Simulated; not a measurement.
**Question.** GaP (wurtzite, space group No. 186) is relaxed with PBEsol in a plane-wave PAW code. What lattice parameters of the conventional cell result?

**Answer.** a = 3.833 Å, c = 6.318 Å.

**Question.** Give the free coordinates with the occupied sites.

**Answer.** In one choice of origin and axes:

```tsv
atom	site	symmetry	x	y	z
Ga	2b	3m.	0.3333	0.6667	0.0001
P	2b	3m.	0.3333	0.6667	0.3739
```

**Question.** Is it a metal or does it have a gap at this level?

**Answer.** A gap of 1.29 eV, direct.

Space group P6_3mc (wurtzite). The first step of the workflow began from a Materials Project structure, measured or hypothetical; the Crystallography Open Database copy checked does not list it. It is not the phase usual at ambient conditions (space group No. 216). The PBEsol relaxation kept the symmetry of its start; its stability against distortions is not shown here. Spin–orbit coupling is left out wherever it is not named.

Potentials: the later of the program's two PAW sets.
